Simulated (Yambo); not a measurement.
Given:

```
CELL_PARAMETERS angstrom
      3.33377     0.00000     0.00000
     -1.66688     2.83052     0.00000
      0.00000     0.00000    16.30000
ATOMIC_POSITIONS crystal
  Se 0.99952 0.99903 0.89868
  Se 0.99952 0.99903 0.10132
  Mo 0.33430 0.66860 0.00000
```

Workflow: norm-conserving PBE (stringent potentials; Quantum ESPRESSO, 104 Ry, scalar-relativistic), then G0W0 in Yambo (6×6×1 Γ-centred k mesh, bands 20 to 161 and a 8 Ry block in the screening, 161 bands in G with the Bruneval-Gonze terminator, plasmon pole fitted at 27.2 eV, slab-truncated Coulomb interaction, stochastic integration of W near q = 0).

Q: Give the PBE and G0W0 gaps between the band edges found on this mesh, and say where the edges lie.

A: Edges: (0.333, 0.333) → (0.333, 0.333). PBE: 1.47 eV; G0W0: 2.19 eV. Convergence of the G0W0 settings was not tested. Spin-orbit splittings are left out.

Geometry strained from the cell relaxed with PBEsol, atoms relaxed again.
